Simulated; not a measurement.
CoLi₅Nb₅O₁₈Ti:
```xyz
30
Lattice="5.1273 0.0000 0.0000 -2.5637 4.4404 0.0000 0.0000 0.0000 13.8466" Properties=species:S:1:pos:R:3 pbc="T T T"
Co     0.0000     0.0000     2.9070
Li     2.5637     1.4801     0.6236
Li     2.5637     1.4801     7.7282
Li     0.0000     2.9603     5.3611
Li     0.0000     2.9603    12.3133
Li     0.0000     0.0000    10.0200
Nb     0.0000     2.9603     2.2581
Nb     2.5637     1.4801     4.6926
Nb     0.0000     0.0000     6.9861
Nb     0.0000     2.9603     9.2883
Nb     2.5637     1.4801    11.5958
O     -1.6708     3.1634     1.4506
O      1.0113     4.3057     1.4506
O     -0.9059     1.6412     3.7372
O      0.6595     1.4117     1.4506
O     -0.6894     4.4043     3.7372
O      1.5953     2.8353     3.7372
O      3.4844     0.1958     6.0315
O      0.9910     1.3249     6.0315
O      1.6430     3.1592     8.3364
O      3.2156     2.9197     6.0315
O     -0.6492     1.4379     8.3364
O     -0.9938     4.2837     8.3364
O      0.9235     1.6807    10.6388
O     -1.5698     2.8003    10.6388
O      1.6310     0.2040    12.9513
O      0.6464     4.3998    10.6388
O      1.9248     2.9259    12.9513
O      4.1352     1.3105    12.9513
Ti     0.0000     0.0000    13.7374
```
Starting moments (μB, in the order of the atoms Co Li Li Li Li Li Nb Nb Nb Nb Nb O O O O O O O O O O O O O O O O O O Ti): 2.6 0.0 0.0 0.0 0.0 0.0 0.0 0.0 0.0 0.0 0.0 0.1 0.1 0.1 0.1 0.1 0.1 0.0 0.0 0.0 0.0 0.0 0.0 0.0 0.0 0.0 0.0 0.0 0.0 0.0.

Relaxed with r²SCAN. Special points in fractions of this cell's reciprocal vectors: Γ (0.000, 0.000, 0.000); M (0.500, 0.000, 0.000); K (0.333, 0.333, 0.000); A (0.000, 0.000, 0.500); L (0.500, 0.000, 0.500); H (0.333, 0.333, 0.500); H2 (0.333, 0.333, -0.500).

### Question
List the band energies nearest the valence-band maximum at these points for DFT-r²SCAN with PAW potentials.

### Answer
In eV from the valence-band maximum; about four levels below and three above (degenerate sets whole), none deeper than 8.9 eV; points with the same levels are listed once.

| k | below | above |
|---|---|---|
| Γ ↑ | -1.36 -1.36 -0.77 -0.77 | 2.11 2.11 2.40 |
| M ↑ | -1.52 -1.39 -0.84 -0.72 | 2.10 2.39 2.49 |
| K ↑ | -1.49 -1.47 -0.89 -0.67 | 2.24 2.28 2.29 |
| A ↑ | -1.36 -1.36 -0.78 -0.78 | 2.18 2.18 2.40 |
| L ↑ | -1.52 -1.38 -0.84 -0.72 | 2.13 2.41 2.53 |
| H ↑ | -1.49 -1.45 -0.90 -0.67 | 2.29 2.36 2.38 |
| Γ ↓ | -1.48 -1.48 -0.05 -0.05 | 1.72 1.99 1.99 |
| M ↓ | -1.75 -1.55 -0.17 0.00 | 1.61 2.08 2.34 |
| K ↓ | -1.70 -1.62 -0.16 -0.05 | 1.54 2.05 2.24 |
| A ↓ | -1.46 -1.46 -0.04 -0.04 | 1.73 2.03 2.03 |
| L ↓ | -1.76 -1.55 -0.17 0.00 | 1.61 2.09 2.35 |
| H ↓ | -1.72 -1.63 -0.16 -0.05 | 1.54 2.07 2.27 |

Space group P3. The start of the workflow was typed in or built on a structure type; neither database checked (COD, Materials Project) lists it. Whether it is the stable phase at ambient conditions was not checked. The cell was relaxed with r²SCAN under the symmetry of its start; whether a distortion lowers the energy is not shown. Spin order of the final state: ferromagnetic, the only order run, not a proven ground state. Other orbital occupations within this spin state were not tried. No Hubbard U is applied. Spin–orbit coupling is left out wherever it is not named.

Potentials: the later of the program's two PAW sets.
